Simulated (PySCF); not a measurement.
H3AlClF2N (SMILES N.[F][Al]([F])[Cl]): properties at several levels of theory

| quantity | value | level | conditions |
|---|---|---|---|
| dipole moment | 6.29 D | B3LYP/def2-TZVP, PySCF | [1] |
| dipole moment | 6.21 D | PBE/def2-TZVP, PySCF | [1] |
| highest occupied level | -8.53 eV | B3LYP/def2-TZVP, PySCF | [1] |
| highest occupied level | -7.36 eV | PBE/def2-TZVP, PySCF | [1] |
| mean static polarisability | 41.3 bohr³ | B3LYP/def2-TZVP, PySCF | [1] |
| mean static polarisability | 43.4 bohr³ | PBE/def2-TZVP, PySCF | [1] |
| orbital gap | 7.63 eV | B3LYP/def2-TZVP, PySCF | [1] |
| orbital gap | 6.01 eV | PBE/def2-TZVP, PySCF | [1] |

[1] gas phase, geometry B3LYP-D3(BJ)/def2-SVP.

Read each number with its level of theory.
